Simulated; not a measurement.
Formation energies at 0 K from DFT-r²SCAN with PAW potentials, against the elements in the same set-up, with no fitted corrections:

| phase | ΔH_f (eV/atom) |
|---|---|
| SiW3, Fm-3m (Si on 4a, W on 4b, W on 8c) | 0.194 |
| Si2W, MoSi2 or CaC2 type | -0.311 |

Q: Is SiW, CsCl type stable against these phases and the elements? Estimate its formation energy too.

A: Its ΔH_f is 0.211 eV/atom. The lowest competing mixture is 0.75 Si2W + 0.25 W (fractions of atoms) at -0.233 eV/atom, so it lies 444 meV/atom above it and would decompose. The known compound W5Si3 is not among the phases compared. Further phases can only lower the hull, so the distance is a lower bound and the verdict of instability stands.

Constructed cells (a structure type filled with these elements, in neither database checked): SiW, CsCl type; SiW3, Fm-3m (Si on 4a, W on 4b, W on 8c). All cells were relaxed under the symmetry of their starts (and spin orders); stability against distortions was not tested throughout. Named crystals with no word on spin ran without spin polarisation. Scalar-relativistic: spin–orbit coupling is off unless named, which matters more the heavier the elements.

Potentials: the earlier of the program's two PAW sets. The files were generated under PBE; for other functionals the program regenerates the frozen cores, and for LDA and PBEsol the local potential too.

Formation energies count from the lowest solids of the elements computed at the same level, not from gases.
